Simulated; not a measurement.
What DFT gives for LaBr$_{2}$

```yaml
crystal:
  lattice:
    - [6.67626, 0.00000, 0.00000]
    - [0.00000, 6.96728, 0.00000]
    - [0.00000, 0.00000, 4.40284]
  atoms:
    - { symbol: Br, position: [0.27500, 0.32500, 0.00000] }
    - { symbol: Br, position: [0.72500, 0.67500, 0.00000] }
    - { symbol: Br, position: [0.77500, 0.17500, 0.50000] }
    - { symbol: Br, position: [0.22500, 0.82500, 0.50000] }
    - { symbol: La, position: [0.00000, 0.00000, 0.00000] }
    - { symbol: La, position: [0.50000, 0.50000, 0.50000] }
```

Level: PBE, no spin polarisation; 420 eV; 5×5×8 Γ-centred mesh; fermi-dirac occupations (width 0.1 eV); the program, fixed geometry.

(1) Is the cell too large or too small?

(2) Where is the largest force?

(3) Describe some of the short contacts.

(4) Metal or insulator?

(5) Which element gives electrons and which takes them?

(6) What is the formation energy?

Origin: a known structure type with other elements, at an estimated volume, so it need not be a known compound. Caveats: many states at the Fermi level without spin polarisation, so a magnetic state may lie lower; f levels without a U or exact exchange are poorly placed.

Results:

(1) The pressure is 4.9 GPa (compression positive), so with the atoms held at these fractions the cell would first expand. The principal stresses 3.7, 5.4, 5.7 GPa differ, so its shape would change too.

(2) The largest is on Br1 (and as large on other atoms): 0.42 eV/Å, components (-0.39, -0.16, 0.00). It makes 28° with the line to a nearest neighbour, La5 at 2.92 Å, pointing towards it.

(3) Br–La at 2.92 Å: least valence density 0.28 e/Å³ and ELF 0.21 there. Both are smooth PAW fields, read partly inside the augmentation spheres.

(4) It is a metal, with about 7.5 states/eV a cell as the mean within 0.25 eV of the Fermi level, mostly La d (73 %) and La f (17 %).

(5) Bader charges in e: La +1.55, Br -0.78. In the mean La gives up most and Br takes most.

(6) -1.56 eV an atom against the elements' usual phases (free molecules for gases, crystals otherwise, with no correction for O₂ or N₂), so it is bound against them; other compounds may still compete. Relaxing would lower it.

Timing: the run behind this (6 atoms in its input) took 95 s of wall time on one thread (processor not recorded). The program was a development build.
